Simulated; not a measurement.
Si in space group Ia-3 (No. 206; Si on 16c) is relaxed with PBEsol in a plane-wave PAW code. What lattice parameters of the conventional cell result?

a = 6.603 Å.

Give the free coordinates with the occupied sites.

In one choice of origin and axes:

```csv
atom,site,symmetry,x,y,z
Si,16c,.3.,0.1022,0.1022,0.1022
```

Is it a metal or does it have a gap at this level?

No gap at this level.

The workflow started from an entry of the Crystallography Open Database (COD), which files this formula under 3 space groups. It is not the phase usual at ambient conditions (space group No. 227). The cell was relaxed with PBEsol under the symmetry of its start; its stability against distortions is not shown here.

Potentials: the earlier of the program's two PAW sets. The files were generated under PBE; for other functionals the program regenerates the frozen cores, and for LDA and PBEsol the local potential too.
